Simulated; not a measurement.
PdRhN2 in space group R-3m (No. 166; Rh on 3b, Pd on 3a, N on 6c) at seven volumes, DFT-PBEsol with PAW potentials, shape and atoms relaxed at each. One row is withheld.

```csv
V (Å³/atom),P (GPa)
10.313,23.11
10.653,14.22
10.993,6.59
11.333,-0.01
11.673,-5.71
12.013,?
12.353,-14.69
```

Fit the shown pressures and predict the withheld one.

Third-order Birch–Murnaghan: P = (3/2)B₀(x^(7/2) − x^(5/2))[1 + (3/4)(B′ − 4)(x − 1)] with x = (V₀/V)^(2/3). Least squares on the six rows gives V₀ = 11.332 Å³/atom, B₀ = 202.9 GPa, B′ = 4.03. At V = 12.013, x = 0.9618 and P = -10.53 GPa. The run itself gave -10.55 GPa.

The start of the workflow was typed in or built on a structure type; neither database checked (COD, Materials Project) lists it. Its standing as an ambient phase is unchecked. The cell was relaxed with PBEsol under the symmetry of its start; its stability against distortions is not shown here. The workflow began spin-polarised and lost its moments. Its formation energy is positive at this level, so the cell may be metastable or incomplete.

Potentials: the earlier of the program's two PAW sets. The files were generated under PBE; for other functionals the program regenerates the frozen cores, and for LDA and PBEsol the local potential too.
